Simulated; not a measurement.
# Structure relaxation, Mg2Si

The start is a generated cell, Mg2Si placed in the AFLOW prototype AB2_mC6_12_a_i (C34, as in Te2Au). A full variable-cell relaxation at zero pressure is run with PBE (plane waves to 420 eV, PAW, scalar-relativistic). The first steps use a coarse 6×6×5 k-mesh.

Starting cell:
```
Mg2Si
1.0
    3.56840    -2.18750     0.00000
    3.56840     2.18750     0.00000
   -0.00351     0.00000     5.03219
Si Mg
1 2
Cartesian
  0.00000   0.00000   0.00000
  4.90838   0.00000   1.45380
  2.22489   0.00000   3.57839
```

Question: By how much does the energy per atom fall from start to end?

Answer: 0.52 eV/atom.

Question: How do the shortest distances between atoms change?

Answer: The closest pairs of elements (up to four, under 3.6 Å), start → end: Mg–Si 2.66 → 2.76 Å; Mg–Mg 3.18 → 3.18 Å.

Question: What band gap does the relaxed structure have at this level?

Answer: 0.22 eV, indirect (valence top at Γ, conduction bottom at X) (no spin-orbit coupling).

Final values are on a 9×9×9 k-mesh of the relaxed cell. No spin polarisation in the result.

The run could not lose the symmetry of its start; a randomly shaken copy of 6 atoms returns to this structure.

The first start was generated by placing the elements on the sites of a structure type. A measured structure of Mg2Si has the same space group, Fm-3m (No. 225); the sites were not compared with it.
